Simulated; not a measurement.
Unnamed-code input:

Unnamed-code input:
```yaml
crystal:
  lattice:
    - [6.8554841607, 0.0, 0.0]
    - [0.0, 6.8554841607, 0.0]
    - [0.0, 0.0, 3.495858932]
  atoms:
    - { symbol: Ta, position: [0.675354493, 0.824645507, 0.5] }
    - { symbol: Ta, position: [0.324645507, 0.175354493, 0.5] }
    - { symbol: Ta, position: [0.175354493, 0.675354493, 0.5] }
    - { symbol: Ta, position: [0.824645507, 0.324645507, 0.5] }
    - { symbol: Ta, position: [0.5, 0.5, 0.0] }
    - { symbol: Ta, position: [0.0, 0.0, 0.0] }
    - { symbol: Ga, position: [0.6256164164, 0.1256164164, 0.0] }
    - { symbol: Ga, position: [0.3743835836, 0.8743835836, 0.0] }
    - { symbol: Ga, position: [0.8743835836, 0.6256164164, 0.0] }
    - { symbol: Ga, position: [0.1256164164, 0.3743835836, 0.0] }
kpoints:
  mp_grid: { grid: [6, 6, 12] }
  band_path:
    path:
      - [[0.0, 0.0, 0.0], [0.0, 0.5, 0.0], [0.5, 0.5, 0.0], [0.0, 0.0, 0.0], [0.0, 0.0, 0.5], [0.0, 0.5, 0.5], [0.5, 0.5, 0.5], [0.0, 0.0, 0.5]]  # Γ-X-M-Γ-Z-R-A-Z
      - [[0.0, 0.5, 0.0], [0.0, 0.5, 0.5]]  # X-R
      - [[0.5, 0.5, 0.0], [0.5, 0.5, 0.5]]  # M-A
    npoints: 12
hamiltonian:
  xc: r2scan
  pseudopotentials: { paw: { folder: ./paw }, kind: paw }
scf:
  n_extra_bands: 20
  convergence: { dr2_threshold: 0.0000000001 }
  occupations: { method: gaussian, width: 0.1 }
checkpoint: { write: metal.run }
output:
  forces: true
  stress: true
  eigenvalues: true
  cutoff_correction: 700 eV
  dos:
    e_range: [-15.0, 12.0]
    de: 0.05
    nscf_kmesh: { grid: [9, 9, 18] }
    projected: { site_lists: { cell: [Ga, Ta] } }
```

Output (shortened):

```
Pseudopotentials: kind: paw
Pseudopotential: Ta, paw, valence charge 13
Pseudopotential: Ga, paw, valence charge 13
Functional definition: r2SCAN
Crystal: 10 atoms, lattice volume = 164.297 Å³
Basis set: ecut = 500 eV, 4149 PW (Γ), exchange–correlation on 200×200×108 points (64 copies of the dense FFT grid, shifted against one another)
Bands: 85, of which v1, the nominal top of the filled ones, is band 65 counted from 1 (64 counted from 0)
Symmetry: 16 space group operations
Space group: P4/mbm (ITA 127), of the structure as read, at distance tolerance 5.5e-5 Å
k-points: 70 of 432
PAW frozen core: Ta, regenerated for the run's functional
PAW frozen core: Ga, regenerated for the run's functional
Initial density: superposition of atomic densities (chi_scale 0.1, normalization cell, long waves kept (reshape's long-wave potential 0.00 eV rms))
Initial wavefunctions: pseudopotential atomic-orbital guess
Eigensolver: davidson
Functional: x = r2scan, c = r2scan; τ floored in thin density (d = 2e-4 eV/Å³)
iter 1 solved again at ethr=3.03e-3 eV; its pass at ethr=3.10e-3 eV (dr2=3.94e0 eV) is discarded
SCF iter   1: F=—  HF=-74835.541615 eV  |F-HF|=—  |Δ(HF+E_count)|=         —  Δρ=4.69e-2  dr2=3.94e0  dr2_τ=1.59e-1  ethr=3.03e-3  ⟨swp⟩=1.9  Hψ=27690  notcnv=0
all-band conjugate gradients solve this SCF's bands
preconditioner: auto → Kerker (q_TF=auto, 2.624 Å⁻¹)
SCF iter   2: F=—  HF=-74835.513441 eV  |F-HF|=—  |Δ(HF+E_count)|=   2.82e-2  Δρ=2.93e-2  dr2=1.12e0  dr2_τ=5.59e-2  ethr=3.03e-3  ⟨swp⟩=2.1  Hψ=10227  notcnv=0
SCF iter   3: F=—  HF=-74835.765474 eV  |F-HF|=—  |Δ(HF+E_count)|=   2.52e-1  Δρ=1.25e-2  dr2=2.83e-1  dr2_τ=1.42e-2  ethr=8.65e-4  ⟨swp⟩=2.1  Hψ=10220  notcnv=0  defer=31
SCF iter   4: F=—  HF=-74835.756525 eV  |F-HF|=—  |Δ(HF+E_count)|=   8.95e-3  Δρ=3.93e-3  dr2=1.59e-2  dr2_τ=2.18e-3  ethr=2.18e-4  ⟨swp⟩=2.0  Hψ=10159  notcnv=0  defer=917
SCF iter   5: F=—  HF=-74835.757837 eV  |F-HF|=—  |Δ(HF+E_count)|=   1.31e-3  Δρ=1.16e-3  dr2=2.68e-3  dr2_τ=6.80e-4  ethr=1.22e-5  ⟨swp⟩=2.1  Hψ=8114  notcnv=0  defer=917
SCF iter   6: F=—  HF=-74835.757686 eV  |F-HF|=—  |Δ(HF+E_count)|=   1.51e-4  Δρ=3.07e-4  dr2=3.16e-4  dr2_τ=1.45e-5  ethr=2.06e-6  ⟨swp⟩=2.0  Hψ=7851  notcnv=0  defer=917
SCF iter   7: F=—  HF=-74835.757689 eV  |F-HF|=—  |Δ(HF+E_count)|=   3.13e-6  Δρ=1.49e-4  dr2=2.58e-5  dr2_τ=8.65e-7  ethr=2.43e-7  ⟨swp⟩=2.0  Hψ=7857  notcnv=0  defer=917
SCF iter   8: F=—  HF=-74835.757685 eV  |F-HF|=—  |Δ(HF+E_count)|=   3.98e-6  Δρ=2.05e-5  dr2=1.31e-6  dr2_τ=5.74e-8  ethr=1.99e-8  ⟨swp⟩=2.0  Hψ=7858  notcnv=0  defer=917
SCF iter  12: F=-74835.757684 eV  HF=-74835.757684 eV  |F-HF|=0.00e0  |Δ(HF+E_count)|=    0.00e0  Δρ=5.59e-8  dr2=7.14e-12  dr2_τ=9.58e-13  ethr=1.00e-12  ⟨swp⟩=4.0  Hψ=17286  notcnv=0
SCF 1 converged in 12 iterations: F = -74835.757684 eV  dr2 = 7.14e-12
NSCF: frozen V_eff on 111 k-points
NSCF: frozen V_eff on 150 k-points
SCF converged after 12 iterations
Free energy (F): -74835.757684 eV
Harris-Foulkes:  -74835.757684 eV  (|F-HF|=0.00e0)
Internal energy: -74835.745174 eV  (E = F + TS)
E sigma→0 (E₀):  -74835.751429 eV
Entropy (-TS):   -0.012510 eV (-1.251 meV/atom)
Estimated correction to a cutoff of 700 eV: -0.017306 eV
Fermi energy:    16.888238 eV
--- Per-component energies (eV) ---
  E_band       = -656.358673
  E_kinetic    = 2811.298996
  E_local      = -7913.163182  (includes V_loc(G=0)·N_el)
  E_nonlocal   = -432.660770
  E_hartree    = 4442.357949
  E_xc         = -2068.280001
  E_vxc        = -1798.177981  (∫ρ·V_xc dr)
  E_paw        = -58013.448723  (= ΣΔE_a)
  E_vpaw       = -2299.109701  (= ΣTr[D̂ρ^β])
  E_aug_tail   = 0.000483  (compensation charges beyond the density's cutoff)
  E_vtau       = 90.737516  (kinetic-family band-sum trace: ∫τ·v_τ [+ j·A + Jᵃ·Aᵃ] dr)
  E_ewald      = -13654.698439
  E_core_change = -7.151488  (= ΣΔE_core)
  E_smearing   = -0.012510  (= −TS)
  E_closure    =  0.000000  (closes the sum)
  Σ components = -74835.757684   (vs F -74835.757684, Δ=0.00e0)
  [band-id]    e_kinetic+e_local+e_nonlocal+2·e_hartree+e_vxc+e_vpaw+e_augmentation_tail+e_vtau = -656.358740   (vs E_band -656.358673, Δ=-6.73e-5)
--- Forces (eV/Å), atoms counted from 1 ---
  atom   1  Ta     0.00000671    -0.00000671     0.00000000
  atom   2  Ta    -0.00000671     0.00000671     0.00000000
  atom   3  Ta     0.00000671     0.00000671     0.00000000
  atom   4  Ta    -0.00000671    -0.00000671     0.00000000
  atom   5  Ta     0.00000000     0.00000000     0.00000000
  atom   6  Ta     0.00000000     0.00000000     0.00000000
  atom   7  Ga    -0.00026651    -0.00026651     0.00000000
  atom   8  Ga     0.00026651     0.00026651     0.00000000
  atom   9  Ga     0.00026651    -0.00026651     0.00000000
  atom  10  Ga    -0.00026651     0.00026651     0.00000000
  max |Σ_I F_I| component: 6.51e-18 eV/Å
--- Stress (GPa, compression-positive) ---
       -0.001687       0.000000       0.000000
        0.000000      -0.001687       0.000000
        0.000000       0.000000      -0.005243
  P = ⅓ Tr σ = -0.0029 GPa (-0.029 kbar)
  The stress holds the Pulay correction. Without it, at fixed plane waves, as pw.x and ABINIT print it: P = -0.0589 GPa
  The stress includes an estimate of the error left by incomplete SCF convergence (largest component  0.0000 GPa …
--- Band table (eV; the first three rows and the last of 70) ---
  k-point 0: bands = ["-52.7911", "-52.7816", "-52.7814", "-52.7814", "-52.5603", "-52.5561", "-18.8036", "-18.7931", "-18.7931", "-18.7028", "-18.6719", "-18.6489", "-18.6489", "-18.6043", "-18.6042", "-18.6042", "-18.5663", "-18.4787", "-18.4142", "-18.4142", "-18.2354", "-18.2095", "-18.2095", "-18.1796", "1.7124", "1.7140", "1.8117", "1.8794", "1.8794", "1.8907", "1.9507", "1.9871", "2.0305", "2.0305", "2.0355", "2.0355", "2.0550", "2.0753", "2.0982", "2.0982", "2.1150", "2.1197", "2.1884", "2.1884", "5.6596", "8.1219", "9.5155", "9.5155", "11.5477", "12.1795", "12.4868", "13.3409", "13.3409", "13.8877", "14.1226", "14.9869", "15.3083", "15.4114", "15.4114", "15.8376", "15.8376", "16.0386", "17.0176", "17.3810", "17.6005", "17.6843", "17.6843", "17.9032", "18.7008", "18.8857", "18.8857", "18.9077", "19.4233", "19.4233", "19.5496", "20.1685", "20.1754", "20.2611", "20.2611", "20.3119", "20.5572", "21.8737", "21.8737", "23.1862", "23.1862"]
  k-point 1: bands = ["-52.7906", "-52.7813", "-52.7811", "-52.7811", "-52.5601", "-52.5562", "-18.8020", "-18.7853", "-18.7853", "-18.7052", "-18.6759", "-18.6543", "-18.6543", "-18.6186", "-18.6186", "-18.6130", "-18.5824", "-18.4778", "-18.3995", "-18.3995", "-18.2255", "-18.2180", "-18.2180", "-18.1900", "1.7137", "1.7169", "1.8151", "1.8800", "1.8800", "1.8826", "1.9572", "1.9922", "2.0279", "2.0279", "2.0426", "2.0426", "2.0551", "2.0719", "2.0966", "2.0966", "2.1148", "2.1203", "2.1895", "2.1895", "5.7737", "8.1476", "9.6031", "9.6031", "11.6381", "12.1990", "12.5543", "13.3740", "13.3740", "13.9549", "14.0626", "14.9095", "15.2214", "15.2214", "15.3847", "15.8041", "15.8041", "15.8677", "16.6241", "16.7088", "17.7999", "17.7999", "17.9545", "18.4384", "18.4384", "18.6037", "18.8219", "19.2857", "19.3608", "19.6061", "19.6061", "20.0522", "20.2045", "20.2217", "20.3392", "20.3392", "20.7768", "21.7464", "21.7464", "23.7036", "23.8439"]
  k-point 2: bands = ["-52.7891", "-52.7806", "-52.7804", "-52.7804", "-52.5594", "-52.5563", "-18.7975", "-18.7652", "-18.7652", "-18.7135", "-18.6895", "-18.6895", "-18.6852", "-18.6368", "-18.6238", "-18.6238", "-18.6225", "-18.4753", "-18.3698", "-18.3698", "-18.2428", "-18.2428", "-18.2183", "-18.2020", "1.7171", "1.7246", "1.8248", "1.8609", "1.8818", "1.8818", "1.9745", "2.0059", "2.0229", "2.0229", "2.0553", "2.0584", "2.0584", "2.0632", "2.0930", "2.0930", "2.1138", "2.1220", "2.1933", "2.1933", "6.1097", "8.2084", "9.8516", "9.8516", "11.9134", "12.2190", "12.7172", "13.4338", "13.4338", "13.8038", "14.1434", "14.7272", "14.8742", "14.8742", "15.5975", "15.6607", "15.6607", "15.6905", "15.7724", "16.1678", "17.8038", "17.8038", "17.9496", "17.9496", "18.6912", "18.9257", "19.1447", "19.5138", "19.5652", "19.5652", "19.5983", "19.9507", "20.1498", "20.2900", "20.4967", "20.4967", "21.3784", "22.0651", "22.0651", "23.4259", "23.6527"]
  k-point 69: bands = ["-52.7804", "-52.7804", "-52.7775", "-52.7775", "-52.5568", "-52.5568", "-18.8660", "-18.8660", "-18.7362", "-18.7362", "-18.7346", "-18.7346", "-18.7123", "-18.7123", "-18.5968", "-18.5968", "-18.5099", "-18.5099", "-18.4274", "-18.4274", "-18.3040", "-18.3040", "-18.2028", "-18.2028", "1.7435", "1.7435", "1.8211", "1.8211", "1.8707", "1.8707", "1.9975", "1.9975", "2.0399", "2.0399", "2.0749", "2.0749", "2.0790", "2.0790", "2.0921", "2.0921", "2.1404", "2.1404", "2.2216", "2.2216", "8.8746", "8.8746", "10.0114", "10.0114", "11.4726", "11.4726", "13.5601", "13.5601", "13.5864", "13.5864", "14.4838", "14.4838", "14.8364", "14.8364", "14.9965", "14.9965", "15.0947", "15.0947", "15.4068", "15.4068", "15.4479", "15.4479", "19.1049", "19.1049", "19.9992", "19.9992", "20.0177", "20.0177", "20.3134", "20.3134", "20.6341", "20.6341", "20.9654", "20.9654", "21.1592", "21.1592", "22.5453", "22.5453", "22.6462", "22.6462", "24.1355"]
  band table: 85 of 85 bands, residual norms ≤ 1.0e-3 eV
```

Cost: roughly 6 core-minutes on shared cores.

The workflow started from a Materials Project entry (that database holds measured and hypothetical structures alike); the Crystallography Open Database copy checked does not list it. Whether it is the stable phase at ambient conditions was not checked. The r²SCAN relaxation kept the symmetry of its start; whether a distortion lowers the energy is not shown. No spin polarisation was allowed. Axis ratios of metals converge slowly with the k-mesh, so a and c are less sure than the volume. Scalar-relativistic: spin–orbit coupling is off unless named, which matters more the heavier the elements.

Potentials: the earlier of the program's two PAW sets. The files were generated under PBE; for other functionals the program regenerates the frozen cores, and for LDA and PBEsol the local potential too.

The unnamed code is a plane-wave DFT program.
